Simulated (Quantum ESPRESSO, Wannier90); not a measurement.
**WS2 monolayer: Wannier90 run**

```
begin unit_cell_cart
ang
    3.1842198219    0.0000000000    0.0000000000
   -1.5921099110    2.7576152570    0.0000000000
    0.0000000000    0.0000000000   17.1199785120
end unit_cell_cart
begin atoms_frac
W   -0.3333333333  0.3333333333  0.0000000000
S    0.3333333333 -0.3333333333 -0.0911209821
S    0.3333333333 -0.3333333333  0.0911209821
end atoms_frac
```

Structure: Materials Project mp-224, symmetrised, not relaxed again. Method: PBEsol plane waves in Quantum ESPRESSO 7.5 (PseudoDojo norm-conserving files, 60 Ry, spinors with spin-orbit coupling), Bloch states on a 12×12×1 mesh through Γ, Wannier90 4.0.1. Density: 12×12×1 mesh, cold smearing 0.01 Ry. The layer is cut from the bulk entry, unrelaxed, and repeats every 17.1 Å along c.

A tight-binding model is made by disentanglement and projection with no localisation steps (num_iter = 0), so the 22 orbitals stay atom-like: hydrogen-like W: d; S: p, axes along x, y, z; frozen window up to 4.28 eV relative to the valence-band maximum. It follows pw.x to 0.7 meV rms for states up to 2.5 eV relative to the valence-band maximum. Matrix elements depend on this choice of orbitals and windows.

Q: What are the on-site energies relative to the valence-band maximum, and how fast do the hoppings decay?

A: 
```tsv
atom	orbitals	energy (eV)
W1	dz2↑ dz2↓	-0.34
W1	dxz↑ dxz↓ dyz↑ dyz↓	0.85
W1	dx2-y2↑ dx2-y2↓ dxy↑ dxy↓	-0.20
S2	pz↑ pz↓	-2.23
S2	px↑ px↓ py↑ py↓	-2.00
S3	pz↑ pz↓	-2.23
S3	px↑ px↓ py↑ py↓	-2.00
```

```json
[
 {"distance of the centres (Å)": "2–3", "largest modulus (eV)": "1.7"},
 {"distance of the centres (Å)": "3–4", "largest modulus (eV)": "1.1"},
 {"distance of the centres (Å)": "4–5", "largest modulus (eV)": "0.16"},
 {"distance of the centres (Å)": "5–6", "largest modulus (eV)": "0.091"},
 {"distance of the centres (Å)": "6–7", "largest modulus (eV)": "0.075"},
 {"distance of the centres (Å)": "7–8", "largest modulus (eV)": "0.021"},
 {"distance of the centres (Å)": "8–9", "largest modulus (eV)": "0.019"},
 {"distance of the centres (Å)": "9–10", "largest modulus (eV)": "0.021"},
 {"distance of the centres (Å)": "10–11", "largest modulus (eV)": "0.0072"},
 {"distance of the centres (Å)": "11–12", "largest modulus (eV)": "0.0061"},
 {"distance of the centres (Å)": "12–13", "largest modulus (eV)": "0.0049"}
]
```

Effective spin-orbit constants λ of λ L·S, from the same-site elements px↑–py↑ (λ/2) and dx2-y2↑–dxy↑ (λ), where they are among the larger elements: W1 d 0.25 eV.
